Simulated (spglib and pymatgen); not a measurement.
# ZnS in R3m

```cif
data_S54Zn54
_chemical_formula_sum 'Zn54 S54'
_space_group_name_H-M_alt 'R3m :H'
_space_group_IT_number 160
_space_group_name_Hall 'R 3 -2"'
_cell_length_a 3.87402
_cell_length_b 3.87402
_cell_length_c 169.03559
_cell_angle_alpha 90.000
_cell_angle_beta 90.000
_cell_angle_gamma 120.000
loop_
_atom_site_label
_atom_site_type_symbol
_atom_site_symmetry_multiplicity
_atom_site_Wyckoff_symbol
_atom_site_fract_x
_atom_site_fract_y
_atom_site_fract_z
_atom_site_occupancy
Zn1 Zn 3 a 0.00000 0.00000 0.00000 1
Zn2 Zn 3 a 0.00000 0.00000 0.94440 1
Zn3 Zn 3 a 0.00000 0.00000 0.88890 1
Zn4 Zn 3 a 0.00000 0.00000 0.83330 1
Zn5 Zn 3 a 0.00000 0.00000 0.75930 1
Zn6 Zn 3 a 0.00000 0.00000 0.72220 1
Zn7 Zn 3 a 0.00000 0.00000 0.64817 1
Zn8 Zn 3 a 0.00000 0.00000 0.59257 1
Zn9 Zn 3 a 0.00000 0.00000 0.51847 1
Zn10 Zn 3 a 0.00000 0.00000 0.46297 1
Zn11 Zn 3 a 0.00000 0.00000 0.40737 1
Zn12 Zn 3 a 0.00000 0.00000 0.35187 1
Zn13 Zn 3 a 0.00000 0.00000 0.29633 1
Zn14 Zn 3 a 0.00000 0.00000 0.24073 1
Zn15 Zn 3 a 0.00000 0.00000 0.20373 1
Zn16 Zn 3 a 0.00000 0.00000 0.14813 1
Zn17 Zn 3 a 0.00000 0.00000 0.11113 1
Zn18 Zn 3 a 0.00000 0.00000 0.03703 1
S1 S 3 a 0.00000 0.00000 0.98610 1
S2 S 3 a 0.00000 0.00000 0.93060 1
S3 S 3 a 0.00000 0.00000 0.87500 1
S4 S 3 a 0.00000 0.00000 0.81950 1
S5 S 3 a 0.00000 0.00000 0.74540 1
S6 S 3 a 0.00000 0.00000 0.70830 1
S7 S 3 a 0.00000 0.00000 0.63427 1
S8 S 3 a 0.00000 0.00000 0.57867 1
S9 S 3 a 0.00000 0.00000 0.50467 1
S10 S 3 a 0.00000 0.00000 0.44907 1
S11 S 3 a 0.00000 0.00000 0.39347 1
S12 S 3 a 0.00000 0.00000 0.33797 1
S13 S 3 a 0.00000 0.00000 0.28243 1
S14 S 3 a 0.00000 0.00000 0.22683 1
S15 S 3 a 0.00000 0.00000 0.18983 1
S16 S 3 a 0.00000 0.00000 0.13433 1
S17 S 3 a 0.00000 0.00000 0.09723 1
S18 S 3 a 0.00000 0.00000 0.02313 1
```

### Question
Decompose the zone-centre vibrations into irreducible representations and say which are IR or Raman active.

### Answer
Point group 3m, 36 atoms in the primitive cell, 108 modes. Γ = 36A1 + 36E. Acoustic: A1 + E. IR active: 35A1 + 35E. Raman active: 35A1 + 35E. Silent: none. (Labels as in phonopy's character tables, standard setting.)

### Question
Can this crystal be polar, piezoelectric or chiral, and how many independent tensor components has it?

### Answer
- Point group: 3m
- Centre of inversion: no
- Chiral (Sohncke) group: no
- Spontaneous polarisation: allowed, components z
- Dielectric tensor: 2 independent; non-zero ε11, ε22, ε33
- Piezoelectric tensor: 4 independent; non-zero d15, d16, d21, d22, d24, d31, d32, d33
- Elastic tensor: 6 independent; non-zero C11, C12, C13, C14, C22, C23, C24, C33, C44, C55, C56, C66

(Cartesian frame: a along x, b in the xy plane; Voigt indices.)

Coordinates from mp-1202023 of the Materials Project (computed, not measured). Worked out with spglib and pymatgen to 0.01 Å.
